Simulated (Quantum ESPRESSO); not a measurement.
Ba2ScNbO6, space group Fm-3m (No. 225):

```xyz
10
Lattice="0.0000 4.1442 4.1442 4.1442 0.0000 4.1442 4.1442 4.1442 0.0000" Properties=species:S:1:pos:R:3 pbc="T T T"
Ba     2.0721     2.0721     2.0721
Ba     6.2163     6.2163     6.2163
Sc     4.1442     4.1442     4.1442
Nb     0.0000     0.0000     0.0000
O      2.0209     4.1442     4.1442
O      6.2675     4.1442     4.1442
O      4.1442     2.0209     4.1442
O      4.1442     6.2675     4.1442
O      4.1442     4.1442     2.0209
O      4.1442     4.1442     6.2675
```
The cell comes from the Materials Project (a computed structure). It is Ba2ScNbO6 in Fm-3m; whether this form has been observed was not checked. Stability against distortions was not tested. Forces on the atoms reach 0.32 eV/Å at this level. The run has no spin polarisation.

```json
[
 {"site": "Ba", "Wyckoff letter": "c", "site symmetry": "-43m"},
 {"site": "Sc", "Wyckoff letter": "b", "site symmetry": "m-3m"},
 {"site": "Nb", "Wyckoff letter": "a", "site symmetry": "m-3m"},
 {"site": "O", "Wyckoff letter": "e", "site symmetry": "4mm"}
]
```

Cores are frozen.

### Question
Where does symmetry force the field gradient to vanish or to be axial, and what does PBE PAW (JTH datasets; density from pw.x of a modified build of Quantum ESPRESSO, gradients reconstructed from it by a script) give?

### Answer
| site | by symmetry | Vzz (a.u.) | η_Q |
|---|---|---|---|
| Ba | vanishes (cubic site) | 0 | – |
| Sc | vanishes (cubic site) | 0 | – |
| Nb | vanishes (cubic site) | 0 | – |
| O | axial, η = 0 (an axis of order 3 or more) | under 0.02 | – |
